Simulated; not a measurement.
Ti₃N₂O₂:
```yaml
crystal:
  lattice:
    - [2.98684, 0.00000, 0.00000]
    - [-1.49342, 2.58668, 0.00000]
    - [0.00000, 0.00000, 40.00000]
  atoms:
    - { symbol: O, position: [0.00000, 0.00000, 0.41539] }
    - { symbol: Ti, position: [0.33333, 0.66667, 0.43841] }
    - { symbol: N, position: [0.66667, 0.33333, 0.46914] }
    - { symbol: Ti, position: [0.00000, 0.00000, 0.50000] }
    - { symbol: N, position: [0.33333, 0.66667, 0.53086] }
    - { symbol: Ti, position: [0.66667, 0.33333, 0.56159] }
    - { symbol: O, position: [0.00000, 0.00000, 0.58461] }
```
The layer is periodic in x and y and isolated along z.

In-plane strain on the r²SCAN+D4-relaxed layer, atoms relaxed; the unnamed program at the r²SCAN+D4 level (PAW). Strained cells keep their symmetry and size, so buckling under compression is not allowed; words on stability below refer to the unstrained layer.

```
strain x / y (%)  ΔE (meV/atom)  tension xx (N/m)  tension yy (N/m)  thickness (Å)  work function (eV)
----------------  -------------  ----------------  ----------------  -------------  ------------------
-2 / -2                    15.3            -11.52            -11.52           6.87                5.55
-1 / 0                        ?                 ?                 ?              ?                   ?
0 / 0                       0.0              0.00              0.00           6.77                5.47
1 / 0                         ?                 ?                 ?              ?                   ?
2 / 2                      14.2              9.94              9.94           6.67                5.40
```

Q: Fill in the missing entries.

A: 
- -1 / 0, ΔE (meV/atom): 1.5
- -1 / 0, tension xx (N/m): -4.24
- -1 / 0, tension yy (N/m): -1.26
- -1 / 0, thickness (Å): 6.79
- -1 / 0, work function (eV): 5.49
- 1 / 0, ΔE (meV/atom): 1.4
- 1 / 0, tension xx (N/m): 4.05
- 1 / 0, tension yy (N/m): 1.18
- 1 / 0, thickness (Å): 6.74
- 1 / 0, work function (eV): 5.45

Space group P-3m1 (M3X2T2 MXene-type). The layer was typed in or built on a layer type; whether it exists free-standing was not checked. The cell was relaxed with r²SCAN+D4 under the symmetry of its start; its stability against distortions is not shown here. The run is not spin-polarised.

Potentials: the later of the program's two PAW sets.
